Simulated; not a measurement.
**Convergence of BaCuGe with the k-point mesh**

Theory: DFT PBE, scalar-relativistic, plane waves, PAW.

```yaml
crystal:
  lattice:
    - [4.23432, 0.00000, 0.00000]
    - [-2.11716, 3.66703, 0.00000]
    - [0.00000, 0.00000, 5.04550]
  atoms:
    - { symbol: Ba, position: [0.00000, 0.00000, 0.00000] }
    - { symbol: Cu, position: [0.33333, 0.66667, 0.50000] }
    - { symbol: Ge, position: [0.66667, 0.33333, 0.50000] }
```

```
plane-wave cutoff : 420 eV
occupation rule   : Gaussian smearing, 0.1 eV
spin treatment    : unpolarised
```

The atoms stay fixed while the k-point mesh is varied. ΔE is the energy extrapolated to zero smearing, less that of the reference run (18×18×12). The cell isn't necessarily relaxed at this level. The meshes are Γ-centred. Spin–orbit coupling is left out. Pressure is positive in compression.

```
    mesh  ΔE (meV/atom) P (GPa) irreducible points
   3×3×1            174    -0.16                   3
   3×3×2           0.18     0.09                   6
   6×6×4           10.1     0.83                  21
   9×9×6          -0.92     0.63                  48
   9×9×8          -1.29     0.63                  60
 12×12×8           0.75     0.69                  95
12×12×10           0.79     0.69                 114
15×15×10          -0.18     0.68                 162
18×18×12           0.00     0.69                 259
```

Timing: 9 timed runs behind this (PBE single point; inputs of 3 atoms) needed 1.4 to 51 s of wall time each (median 13 s), on 2 threads (processor not recorded). The program was a development build.
